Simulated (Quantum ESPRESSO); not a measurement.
Hf(BH$_{4}$)$_{4}$, space group P-43m (No. 215):

```
HfB4H16
1.0
    5.98272     0.00000     0.00000
    0.00000     5.98272     0.00000
    0.00000     0.00000     5.98272
Hf B H
1 4 16
Direct
  0.00000   0.00000   0.00000
  0.21998   0.78002   0.78002
  0.78002   0.78002   0.21998
  0.78002   0.21998   0.78002
  0.21998   0.21998   0.21998
  0.75058   0.75058   0.01635
  0.75058   0.24942   0.98365
  0.24942   0.24942   0.01635
  0.24942   0.75058   0.98365
  0.01635   0.75058   0.75058
  0.98365   0.75058   0.24942
  0.01635   0.24942   0.24942
  0.98365   0.24942   0.75058
  0.75058   0.01635   0.75058
  0.24942   0.98365   0.75058
  0.24942   0.01635   0.24942
  0.75058   0.98365   0.24942
  0.33437   0.33437   0.33437
  0.33437   0.66563   0.66563
  0.66563   0.66563   0.33437
  0.66563   0.33437   0.66563
```
Geometry: a computed entry of the Materials Project; it was not checked against measured cells. It is Hf(BH4)4 in P-43m; whether this form has been observed was not checked. Stability against distortions was not tested. The run has no spin polarisation.

```tsv
site	Wyckoff letter	site symmetry
Hf	a	-43m
B	e	3m
H1	i	m
H2	e	3m
```

Cores are frozen. Against all-electron runs on small test molecules, this scheme's |Vzz| missed by +19 % on B, −3 to +1 % on H.

Question: Where does symmetry force the field gradient to vanish or to be axial, and what does the PAW reconstruction of the field gradient on a scalar-relativistic PBE ground state (a modified build of Quantum ESPRESSO, JTH datasets) give?

Answer: 
```csv
site,by symmetry,Vzz (a.u.),η_Q
Hf,vanishes (cubic site),0,–
B,"axial, η = 0 (an axis of order 3 or more)",-0.157,0.00
H1,η is free,0.152,0.32
H2,"axial, η = 0 (an axis of order 3 or more)",0.209,0.00
```
